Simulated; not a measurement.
hypothetical B (space group Cmce)

```yaml
crystal:
  lattice:
    - [1.46896, -2.66222, 0.00000]
    - [1.46896, 2.66222, 0.00000]
    - [0.00000, 0.00000, 3.26387]
  atoms:
    - { symbol: B, position: [0.34406, 0.65594, 0.59016] }
    - { symbol: B, position: [0.65594, 0.34406, 0.40984] }
    - { symbol: B, position: [0.84406, 0.15594, 0.90984] }
    - { symbol: B, position: [0.15594, 0.84406, 0.09016] }
```

This relaxed cell (volume V₀) is scaled evenly in all directions, its shape held. The atoms relax within the cell's symmetry.

Level of theory: PBE (plane waves to 420 eV, PAW, scalar-relativistic). k mesh 13×13×10 (Γ-centred), Fermi-Dirac smearing 0.05 eV. The energy includes the smearing's −TS. Compression counts positive. With the shape held, the modulus is that of even scaling; a crystal free to change shape is softer. B was placed on the given prototype; in this space group it isn't among the measured cells at hand, so it is a hypothetical phase, unless it forms under other conditions; the measured ambient cells at hand have space group No. 166. B was relaxed with its symmetry unable to fall. The zero of ΔE is the relaxed starting cell. The last digit holds for this mesh only.

| V (Å³/atom) | ΔE (meV/atom) |
|---|---|
| 5.999 | 20.7 |
| 6.095 | 11.3 |
| 6.191 | 4.9 |
| 6.286 | 1.2 |
| 6.382 | 0.0 |
| 6.478 | 1.2 |
| 6.573 | 4.5 |
| 6.669 | 9.9 |
| 6.765 | withheld |

Problem. Fit a third-order Birch-Murnaghan form (E₀, V₀, B₀, B₀′ free) to the given rows and predict ΔE at V = 6.765.

Solution. Least squares on the 8 given rows: ΔE = E₀ + (9V₀B₀/16)·y²·[2 + (B₀′ − 4)y], y = (V₀/V)^(2/3) − 1, with V₀ = 6.381 Å³/atom, B₀ = 262.1 GPa (160.2 GPa = 1 eV/Å³; the term in eV is multiplied by 1000), B₀′ = 3.86, E₀ = 0.01 meV/atom; root-mean-square residual 0.02 meV/atom. At 6.765 the fit gives 17.2 meV/atom; the calculation gives 17.2 meV/atom, the same to the digits shown. For the pressure the fit gives -13.7 GPa against the computed -13.8 GPa.

(Under strain, the slope of the energy per volume gives the stress and its curvature an elastic modulus.)
